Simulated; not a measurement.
AlGa₃N₄:
```
AlGa3N4
1.0
    3.16467     0.00000     0.00000
   -1.58233     2.74068     0.00000
    0.00000     0.00000    10.28331
Ga N Al
3 4 1
Cartesian
  1.58233   0.91356   0.02965
  0.00000   0.00000   2.62733
  1.58233   0.91356   5.22953
  1.58233   0.91356   1.98390
  0.00000   0.00000   4.58226
  1.58233   0.91356   7.18913
  0.00000   0.00000   9.65872
  0.00000   0.00000   7.76260
```

Relaxed with PBEsol.

Q: Give the optical modes at the zone centre with their infrared activity from DFPT, the unnamed program at the PBEsol level (PAW).

A: Transverse frequencies, without the LO–TO term; a row sums one degenerate level.

| ω (cm⁻¹) | degeneracy | IR ((D/Å)²/amu) | activity | symmetry |
|---|---|---|---|---|
| 106 | 2 | 0.00 | IR-inactive | E |
| 117 | 2 | 0.00 | IR-inactive | E |
| 173 | 2 | 0.04 | IR | E |
| 231 | 1 | 0.07 | IR | A1 |
| 265 | 1 | 0.04 | IR | A1 |
| 393 | 1 | 1.99 | IR | A1 |
| 547 | 1 | 57.25 | IR | A1 |
| 551 | 2 | 42.54 | IR | E |
| 556 | 2 | 35.64 | IR | E |
| 562 | 2 | 0.35 | IR | E |
| 622 | 2 | 33.69 | IR | E |
| 683 | 1 | 0.02 | IR | A1 |
| 706 | 1 | 0.00 | IR-inactive | A1 |
| 756 | 1 | 4.30 | IR | A1 |

Q: How high does the top mode go among those that the LO–TO term moves?

A: 763 cm⁻¹ for q along x, 763 cm⁻¹ for q along y, 800 cm⁻¹ for q along z.

Space group P3m1. The start of the workflow was typed in or built on a structure type; neither database checked (COD, Materials Project) lists it. Whether it is the stable phase at ambient conditions was not checked. Symmetry was held in the PBEsol relaxation; whether a distortion lowers the energy is not shown.

Potentials: the earlier of the program's two PAW sets. The files were generated under PBE; for other functionals the program regenerates the frozen cores, and for LDA and PBEsol the local potential too.
